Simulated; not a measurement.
# Heated and quenched cell Si32C32

Level of theory: DFT, PBEsol, PAW, plane waves.

Command (of this form; memory limits and the device number are left out):

```sh
dft run in.yaml --threads 2 --pin off --runs-dir r --events-out ev --progress --plain --backend cuda
```

The input less its lattice and atoms:

```yaml
accuracy: low
kpoints:
  mp_grid: { grid: [1, 1, 1] }
hamiltonian:
  xc: pbesol
scf:
  occupations: { method: fermi_dirac, width: 0.1 }
md:
  ensemble: nvt_langevin
  timestep: 2.5
  n_steps: 700
  temperature: 5000
  temperature_schedule: [{ n_steps: 240, end_temperature: 5000 }, { n_steps: 460, end_temperature: 300 }]
  friction: 0.02
  initial_velocities: maxwell_boltzmann
  seed: 1
```

Start:

```xyz
64
Lattice="8.9315 0.0000 0.0000 0.0000 8.9315 0.0000 0.0000 0.0000 8.9315" Properties=species:S:1:pos:R:3 pbc="T T T"
Si    0.0530    0.2088    0.1521
Si    8.8768    8.7938    4.5469
Si    0.0111    4.3027    0.0652
Si    0.0869    4.6912    4.6255
Si    4.2936    8.8591    0.5317
Si    4.5837    8.7417    4.4463
Si    4.2967    4.2760    0.0804
Si    4.5198    4.4720    4.4055
Si    2.4342    2.2606    0.2016
Si    2.2962    2.1600    4.5960
Si    2.1051    6.5856    0.1431
Si    2.0161    6.5490    4.5185
Si    6.7931    2.0106    8.7214
Si    6.7397    2.4176    4.5073
Si    6.8056    6.7772    0.1515
Si    6.9425    6.8227    4.3454
Si    2.1500    8.9231    2.0123
Si    2.4953    8.7348    6.7834
Si    1.9348    4.2966    1.9931
Si    2.2064    4.4204    6.4426
Si    6.8743    0.1683    2.5915
Si    6.5952    8.7146    6.4668
Si    6.5138    4.2790    2.1747
Si    6.6377    4.7986    6.8442
Si    0.2621    2.2189    2.1481
Si    0.0680    2.3760    6.6518
Si    8.7527    6.7086    2.4848
Si    0.1034    6.7403    6.7919
Si    4.4053    2.2284    2.1718
Si    4.4515    2.1741    6.8539
Si    4.4269    6.6403    2.3444
Si    4.5161    6.9001    6.8689
C     1.0141    0.9199    1.1291
C     1.1864    1.3279    5.3749
C     1.3380    5.6714    0.9822
C     1.2051    5.5350    5.5116
C     5.3918    1.2098    1.0944
C     5.5191    0.7991    5.3331
C     5.6158    5.5589    1.0517
C     5.5890    5.5151    5.7499
C     3.2463    3.2933    0.9523
C     3.6273    3.3186    5.6851
C     3.1625    7.6434    1.1205
C     3.4756    7.8977    5.5017
C     7.6807    3.3794    1.0073
C     7.6957    3.2856    5.5790
C     8.0755    7.6520    1.3209
C     7.7876    7.6016    5.8086
C     3.6169    1.3654    3.3433
C     3.3434    1.0880    7.6338
C     3.2349    5.5045    3.5909
C     3.1874    5.1742    8.0488
C     7.8618    1.0329    3.2475
C     7.7636    1.1659    7.6784
C     7.7684    5.3332    3.2516
C     8.0313    5.6126    8.0837
C     0.9084    3.5207    3.1713
C     1.0880    3.3192    8.1295
C     1.2525    7.5855    3.4773
C     1.0234    7.9835    7.6398
C     5.3362    3.3918    3.4432
C     5.7430    3.1826    7.6783
C     5.5302    7.8685    3.3521
C     5.7695    7.9723    7.7041
```

Some of the steps:

```csv
step,"free energy without the kinetic part, less step 19 (eV)",temperature (K),largest force component (eV/Å)
19,0.000,4453,8.04
39,-1.799,4711,14.49
59,-6.454,5030,7.16
79,1.107,4611,7.81
99,-6.530,5707,6.92
119,-2.729,5530,10.22
139,-3.138,4219,8.82
159,-10.372,5059,6.43
179,-7.203,5491,7.30
199,10.698,4922,7.53
219,1.291,5088,9.28
239,4.339,4996,6.67
259,-6.076,4373,7.03
279,-2.788,4172,9.54
299,-9.021,4239,9.92
319,-3.595,3910,8.60
339,-10.351,4385,6.87
359,-11.253,4109,7.47
379,-18.373,3613,8.45
399,-28.434,4398,5.56
419,-26.217,3528,6.31
439,-23.154,2933,6.68
459,-21.928,2779,7.55
479,-32.543,2760,5.72
499,-35.018,2319,6.84
519,-35.466,1957,6.61
539,-39.886,1842,5.81
559,-41.010,1846,4.46
579,-40.498,1557,5.26
599,-44.348,1638,3.87
619,-44.985,1468,5.21
639,-45.271,1158,4.03
659,-46.856,952,4.23
679,-48.119,655,3.89
699,-50.509,522,2.77
```

Structure at step 359 of the program's count:

```xyz
64
Lattice="8.9315 0.0000 0.0000 0.0000 8.9315 0.0000 0.0000 0.0000 8.9315" Properties=species:S:1:pos:R:3 pbc="T T T"
Si    0.2284    0.2804    8.7150
Si    0.1359    0.3771    4.5527
Si    0.0804    4.9626    8.9214
Si    0.0113    4.6986    4.2301
Si    4.5894    0.1773    0.0852
Si    4.3611    0.1538    4.4997
Si    4.4391    5.1680    0.1206
Si    4.4167    4.6890    4.6590
Si    2.5560    2.2736    0.2063
Si    2.1389    2.8304    4.4921
Si    2.3540    7.2223    0.2069
Si    2.0228    7.2446    4.6522
Si    6.7188    2.3568    0.2249
Si    6.5613    1.9617    3.9935
Si    6.5161    7.1464    0.2187
Si    6.7222    7.1091    4.2691
Si    2.3893    0.4554    2.3779
Si    2.3349    0.4835    6.5884
Si    1.9524    5.0556    2.5541
Si    2.3870    4.9223    6.7757
Si    6.4544    0.2445    2.1344
Si    7.1209    0.1875    6.9925
Si    6.8846    4.4197    2.5770
Si    6.6093    4.6534    6.4798
Si    8.7886    2.2920    2.2664
Si    8.7754    2.5520    6.4443
Si    8.8787    7.1692    2.4790
Si    8.6259    6.8760    6.6566
Si    4.3187    2.6192    2.3690
Si    4.3976    2.3874    6.4697
Si    4.1355    7.0036    2.4086
Si    4.3608    7.0179    6.8185
C     1.2679    1.1171    1.0316
C     1.2526    1.6753    5.3863
C     1.0289    6.0864    0.8678
C     0.9615    5.6676    5.7450
C     5.7707    1.3374    1.1370
C     5.7117    1.0599    5.5921
C     5.2899    6.0447    1.4402
C     5.5492    5.9118    5.6898
C     3.4443    3.6644    1.0982
C     3.4372    3.4828    5.4796
C     3.5001    8.2509    1.0775
C     3.1587    7.9439    5.7053
C     7.9873    3.6125    0.6580
C     7.3193    3.3832    5.4690
C     7.5431    8.0069    1.1265
C     8.0069    8.1442    5.3015
C     3.3304    1.3750    3.4602
C     3.5228    1.1192    8.0319
C     3.0043    5.9656    3.5142
C     3.3590    5.9546    7.8760
C     7.6545    1.2185    2.8893
C     8.0489    1.6418    8.0337
C     7.8419    5.7907    3.5070
C     7.4926    5.5804    8.1275
C     0.6990    3.5712    2.8771
C     0.6198    4.4802    7.0816
C     1.2348    8.4598    3.3955
C     1.2269    8.1567    7.5248
C     5.4113    3.5997    3.3462
C     5.8399    3.2417    7.5645
C     5.3829    7.9356    3.1986
C     5.7060    8.1748    7.7451
```

End:

```xyz
64
Lattice="8.9315 0.0000 0.0000 0.0000 8.9315 0.0000 0.0000 0.0000 8.9315" Properties=species:S:1:pos:R:3 pbc="T T T"
Si    0.0517    0.1716    8.8843
Si    8.8875    0.1835    4.4148
Si    0.0778    4.5189    8.8483
Si    8.8947    4.6416    4.4217
Si    4.4794    0.1036    8.7841
Si    4.4686    0.1135    4.5026
Si    4.4154    4.5469    8.8542
Si    4.4520    4.5583    4.3789
Si    2.3371    2.2250    8.8592
Si    2.2798    2.2443    4.3562
Si    2.3186    6.7279    8.9211
Si    2.2528    6.8080    4.3667
Si    6.7182    2.3972    8.7795
Si    6.7187    2.4122    4.3902
Si    6.6787    6.7520    8.9129
Si    6.6105    6.6667    4.3060
Si    2.2868    0.1063    2.1861
Si    2.1268    0.0734    6.5603
Si    2.2619    4.4770    2.2021
Si    2.2483    4.6229    6.6068
Si    6.6890    0.0535    2.1817
Si    6.6893    0.0773    6.6654
Si    6.5848    4.6375    2.1371
Si    6.6842    4.5067    6.5995
Si    8.8431    2.3304    2.2020
Si    0.0411    2.2631    6.5743
Si    8.9190    6.8923    2.2142
Si    8.8951    6.8638    6.5184
Si    4.4992    2.2874    2.2036
Si    4.5098    2.2434    6.7202
Si    4.4331    6.7188    2.1390
Si    4.4989    6.9216    6.5940
C     1.0447    1.2304    1.1224
C     1.0728    1.2451    5.4108
C     1.1072    5.5767    1.1134
C     1.1257    5.8122    5.3553
C     5.4891    1.1288    1.0466
C     5.6736    1.2472    5.5731
C     5.5261    5.6849    1.0480
C     5.6104    5.6351    5.4506
C     3.3625    3.4382    1.0378
C     3.4314    3.3517    5.4455
C     3.3441    7.8618    1.1384
C     3.3203    7.8697    5.5396
C     7.7487    3.5370    1.0487
C     7.8293    3.4164    5.5351
C     7.8786    7.9632    0.9782
C     7.8101    7.8991    5.4147
C     3.4102    1.2778    3.2371
C     3.4189    1.1232    7.7084
C     3.3904    5.6265    3.2517
C     3.3629    5.6765    7.7757
C     7.7133    1.3048    3.1979
C     7.9075    1.2270    7.6947
C     7.7080    5.6917    3.2372
C     7.7759    5.5437    7.7327
C     1.0333    3.3873    3.4424
C     1.2333    3.3271    7.6329
C     1.1003    7.9629    3.3888
C     1.1565    7.9082    7.7817
C     5.5672    3.4028    3.2392
C     5.5729    3.4020    7.6811
C     5.5821    7.8130    3.3055
C     5.5993    7.8919    7.7543
```

The run ended as planned.

Time: 7.1 min of wall time on one NVIDIA H100 with 2 processor threads, on a host shared with other runs; peak host memory 1.1 GiB.
